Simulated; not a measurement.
Mn$_{3}$SnN (anti-perovskite, Pm-3m) at seven volumes, PBEsol (plane waves, PAW), scaled uniformly. One row is withheld.

```json
[
 {"V (Å³/atom)": "10.116", "P (GPa)": "29.09"},
 {"V (Å³/atom)": "10.450", "P (GPa)": "17.68"},
 {"V (Å³/atom)": "10.783", "P (GPa)": "8.03"},
 {"V (Å³/atom)": "11.117", "P (GPa)": "0.00"},
 {"V (Å³/atom)": "11.450", "P (GPa)": "?"},
 {"V (Å³/atom)": "11.784", "P (GPa)": "-11.85"},
 {"V (Å³/atom)": "12.118", "P (GPa)": "-16.62"}
]
```

**Question.** Fit the shown pressures and predict the withheld one.

**Answer.** P = (3/2)B₀(x^(7/2) − x^(5/2))[1 + (3/4)(B′ − 4)(x − 1)] with x = (V₀/V)^(2/3). Least squares on the six rows gives V₀ = 11.122 Å³/atom, B₀ = 241 GPa, B′ = 5.16. At V = 11.450, x = 0.9808 and P = -6.50 GPa. The run itself gave -6.45 GPa.

The first step of the workflow began from a Materials Project structure, measured or hypothetical; the Crystallography Open Database files this formula in space group No. 221, but the cells were not matched. Its standing as an ambient phase is unchecked. The cell was relaxed with PBEsol under the symmetry of its start; its stability against distortions is not shown here. Spin order of the final state: ferromagnetic, chosen from 4 collinear starts compared on coarse meshes (ties went to the first, and starts can fall back to one state), not a proven ground state. The seven runs start from a low-moment state, about 0.9 μB per Mn. Noncollinear antiferromagnetic orders, for which manganese antiperovskite nitrides are known, were not tried, so the volume and stiffness belong to this ferromagnetic state and may differ much from the real material's. No Hubbard U is applied. Scalar-relativistic: spin–orbit coupling is off unless named, which matters more the heavier the elements.

Potentials: the later of the program's two PAW sets.
